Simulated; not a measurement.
Input file for the program:

Input:
```yaml
crystal:
  lattice:
    - [2.7514046092, 0.0, 0.0]
    - [-1.3757023046, 2.3827862877, 0.0]
    - [0.0, 0.0, 8.8138064611]
  atoms:
    - { symbol: Tc, position: [0.0, 0.0, 0.0] }
    - { symbol: Tc, position: [0.0, 0.0, 0.5] }
    - { symbol: Tc, position: [0.3333333333, 0.6666666667, 0.25] }
    - { symbol: Tc, position: [0.6666666667, 0.3333333333, 0.75] }
kpoints:
  mp_grid: { grid: [17, 17, 5] }
  band_path:
    path:
      - [[0.0, 0.0, 0.0], [0.5, 0.0, 0.0], [0.3333333333, 0.3333333333, 0.0], [0.0, 0.0, 0.0], [0.0, 0.0, 0.5], [0.5, 0.0, 0.5], [0.3333333333, 0.3333333333, 0.5], [0.0, 0.0, 0.5]]  # Γ-M-K-Γ-A-L-H-A
      - [[0.5, 0.0, 0.5], [0.5, 0.0, 0.0]]  # L-M
      - [[0.3333333333, 0.3333333333, 0.5], [0.3333333333, 0.3333333333, 0.0]]  # H-K
    npoints: 12
basis: { xc_grid: 2 }
hamiltonian:
  xc: pbe
  pseudopotentials: { kind: paw }
scf:
  n_extra_bands: 8
  convergence: { dr2_threshold: 0.0000000001 }
  occupations: { method: gaussian, width: 0.1 }
checkpoint: { write: metal.run }
output:
  forces: true
  stress: true
  eigenvalues: true
  cutoff_correction: 700 eV
  dos:
    e_range: [-15.0, 12.0]
    de: 0.05
    nscf_kmesh: { grid: [26, 26, 7] }
    projected: { site_lists: { cell: [Tc] } }
```

Output (shortened):

```
Pseudopotential: Tc, paw, valence charge 15
Functional definition: PBE
Crystal: 4 atoms, lattice volume = 57.783 Å³
Basis set: ecut = 500 eV, 1401 PW (Γ), exchange–correlation on 48×48×144 points (8 copies of the dense FFT grid, shifted against one another)
Bands: 38, of which v1, the nominal top of the filled ones, is band 30 counted from 1 (29 counted from 0)
Symmetry: 24 space group operations
Space group: P63/mmc (ITA 194), of the structure as read, at distance tolerance 3.9e-5 Å
k-points: 99 of 1445
SCF iter   1: F=—  HF=-21592.785962 eV  |F-HF|=—  |Δ(HF+E_count)|=         —  Δρ=5.67e-2  dr2=1.77e0  ethr=3.10e-3  ⟨swp⟩=5.3  Hψ=12695  notcnv=0
preconditioner: auto → Kerker (q_TF=auto, 2.745 Å⁻¹)
SCF iter   2: F=—  HF=-21592.299219 eV  |F-HF|=—  |Δ(HF+E_count)|=   4.87e-1  Δρ=2.80e-2  dr2=4.17e-1  ethr=2.94e-3  ⟨swp⟩=3.0  Hψ=6523  notcnv=0  defer=154
SCF iter   3: F=—  HF=-21592.168213 eV  |F-HF|=—  |Δ(HF+E_count)|=   1.31e-1  Δρ=4.26e-3  dr2=4.68e-3  ethr=6.95e-4  ⟨swp⟩=3.0  Hψ=7215  notcnv=0  defer=154
SCF iter   4: F=—  HF=-21592.168253 eV  |F-HF|=—  |Δ(HF+E_count)|=   3.97e-5  Δρ=5.30e-4  dr2=1.29e-4  ethr=7.79e-6  ⟨swp⟩=1.0  Hψ=3834  notcnv=0  defer=151
SCF iter   5: F=—  HF=-21592.168241 eV  |F-HF|=—  |Δ(HF+E_count)|=   1.14e-5  Δρ=1.15e-4  dr2=6.41e-6  ethr=2.15e-7  ⟨swp⟩=2.6  Hψ=5940  notcnv=0  defer=151
SCF iter   6: F=—  HF=-21592.168240 eV  |F-HF|=—  |Δ(HF+E_count)|=   8.58e-7  Δρ=2.05e-5  dr2=2.37e-7  ethr=1.07e-8  ⟨swp⟩=2.0  Hψ=4983  notcnv=0  defer=151
SCF iter   7: F=—  HF=-21592.168239 eV  |F-HF|=—  |Δ(HF+E_count)|=   1.42e-6  Δρ=4.38e-6  dr2=9.04e-9  ethr=3.96e-10  ⟨swp⟩=2.1  Hψ=4918  notcnv=0  defer=151
SCF iter   8: F=—  HF=-21592.168239 eV  |F-HF|=—  |Δ(HF+E_count)|=  8.33e-10  Δρ=8.11e-7  dr2=2.28e-10  ethr=1.51e-11  ⟨swp⟩=2.1  Hψ=5061  notcnv=0  defer=151
SCF iter   9: F=-21592.168239 eV  HF=-21592.168239 eV  |F-HF|=7.28e-12  |Δ(HF+E_count)|=  4.37e-11  Δρ=1.55e-7  dr2=7.12e-12  ethr=1.00e-12  ⟨swp⟩=7.6  Hψ=13576  notcnv=0
SCF 1 converged in 9 iterations: F = -21592.168239 eV  dr2 = 7.12e-12
NSCF: frozen V_eff on 111 k-points
NSCF: frozen V_eff on 280 k-points
SCF converged after 9 iterations
Free energy (F): -21592.168239 eV
Harris-Foulkes:  -21592.168239 eV  (|F-HF|=7.28e-12)
Internal energy: -21592.151606 eV  (E = F + TS)
E sigma→0 (E₀):  -21592.159922 eV
Entropy (-TS):   -0.016633 eV (-4.158 meV/atom)
Estimated correction to a cutoff of 700 eV: -0.002187 eV
Fermi energy:    22.192582 eV
--- Per-component energies (eV) ---
  E_band       = -208.461992
  E_kinetic    = 2493.226998
  E_local      = -4764.324521  (includes V_loc(G=0)·N_el)
  E_nonlocal   = 1144.201986
  E_hartree    = 1289.740330
  E_xc         = -957.915821
  E_vxc        = -1179.759261  (∫ρ·V_xc dr)
  E_paw        = -13113.027933  (= ΣΔE_a)
  E_vpaw       = -481.287842  (= ΣTr[D̂ρ^β])
  E_aug_tail   = -0.000119  (compensation charges beyond the density's cutoff)
  E_ewald      = -7684.052526
  E_smearing   = -0.016633  (= −TS)
  E_closure    = 0.000000  (closes the sum)
  Σ components = -21592.168239   (vs F -21592.168239, Δ=0.00e0)
  [band-id]    e_kinetic+e_local+e_nonlocal+2·e_hartree+e_vxc+e_vpaw+e_augmentation_tail = -208.462099   (vs E_band -208.461992, Δ=-1.07e-4)
--- Forces (eV/Å), atoms counted from 1 ---
  atom   1  Tc     0.00000000     0.00000000     0.00000000
  atom   2  Tc     0.00000000     0.00000000     0.00000000
  atom   3  Tc     0.00000000     0.00000000     0.00000000
  atom   4  Tc     0.00000000     0.00000000     0.00000000
  max |Σ_I F_I| component: 1.16e-18 eV/Å
--- Stress (GPa, compression-positive) ---
        0.002505       0.000000       0.000000
        0.000000       0.002505       0.000000
        0.000000       0.000000       0.005481
  P = ⅓ Tr σ = 0.0035 GPa (0.035 kbar)
--- Band table (eV; the first three rows and the last of 99) ---
  k-point 0: bands = ["-44.6982", "-44.6025", "-44.5597", "-44.4616", "-17.3056", "-16.7208", "-16.6271", "-16.2201", "-16.2201", "-16.1336", "-16.1336", "-16.1253", "-16.1253", "-16.0375", "-16.0375", "-16.0059", "14.8466", "16.7398", "16.7593", "16.7798", …
  k-point 1: bands = ["-44.6927", "-44.6228", "-44.5391", "-44.4673", "-17.2756", "-16.8776", "-16.4668", "-16.2157", "-16.2157", "-16.1579", "-16.1579", "-16.1009", "-16.1009", "-16.0420", "-16.0420", "-16.0394", "14.9565", "16.3026", "16.7909", "16.9708", …
  k-point 2: bands = ["-44.6769", "-44.6523", "-44.5090", "-44.4838", "-17.1882", "-17.0511", "-16.2842", "-16.2029", "-16.2029", "-16.1830", "-16.1830", "-16.1359", "-16.0754", "-16.0754", "-16.0551", "-16.0551", "15.2731", "15.7529", "16.8736", "16.9643", …
  k-point 98: bands = ["-44.4543", "-44.4539", "-44.4091", "-44.4087", "-17.0117", "-17.0062", "-16.9558", "-16.8983", "-16.7788", "-16.7529", "-16.6993", "-16.6544", "-16.3799", "-16.3601", "-16.3238", "-16.2687", "17.7137", "17.7446", "18.4490", "18.5263", …
```

Cost: around 50 core-seconds (rough) on shared cores.

Space group P6_3/mmc (dhcp (α-La type)). The workflow started from a Materials Project entry (that database holds measured and hypothetical structures alike). Its sites differ from those of the usual phase in this space group: another stacking or structure type. The PBE relaxation kept the symmetry of its start; its stability against distortions is not shown here. No spin polarisation was allowed. Spin–orbit coupling is left out wherever it is not named.

Potentials: the later of the program's two PAW sets.

The program is a plane-wave DFT code.
